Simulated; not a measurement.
A starting guess for TiB₂:

```yaml
crystal:
  lattice:
    - [1.53597, -6.06152, 0.00000]
    - [1.53597, 6.06152, 0.00000]
    - [0.00000, 0.00000, 3.02252]
  atoms:
    - { symbol: B, position: [0.93900, 0.06100, 0.75000] }
    - { symbol: B, position: [0.06100, 0.93900, 0.25000] }
    - { symbol: B, position: [0.25000, 0.75000, 0.75000] }
    - { symbol: B, position: [0.75000, 0.25000, 0.25000] }
    - { symbol: Ti, position: [0.60400, 0.39600, 0.75000] }
    - { symbol: Ti, position: [0.39600, 0.60400, 0.25000] }
```

### Question
What pressure and largest force component does DFT-PBE with PAW potentials find here?

### Answer
5.1 GPa and 2.55 eV/Å.

### Question
Cell and atoms are relaxed under the start's symmetry. What changes?

### Answer
The volume grows by 3.8 % and the energy changes by -310 meV/atom; space group Cmcm. Structure at the end of this first relaxation, on a coarse k-mesh:
```yaml
crystal:
  lattice:
    - [1.48543, -6.65423, 0.00000]
    - [1.48543, 6.65423, 0.00000]
    - [0.00000, 0.00000, 2.95472]
  atoms:
    - { symbol: B, position: [0.97347, 0.02653, 0.75000] }
    - { symbol: B, position: [0.02653, 0.97347, 0.25000] }
    - { symbol: B, position: [0.24961, 0.75039, 0.75000] }
    - { symbol: B, position: [0.75039, 0.24961, 0.25000] }
    - { symbol: Ti, position: [0.60613, 0.39387, 0.75000] }
    - { symbol: Ti, position: [0.39387, 0.60613, 0.25000] }
```

A made-up cell: these elements were put on the sites of a structure type; neither database checked (COD, Materials Project) lists it. It is not the phase usual at ambient conditions (space group No. 191). The PBE relaxation kept the symmetry of its start; its stability against distortions is not shown here. No spin polarisation was allowed.

Potentials: the later of the program's two PAW sets.
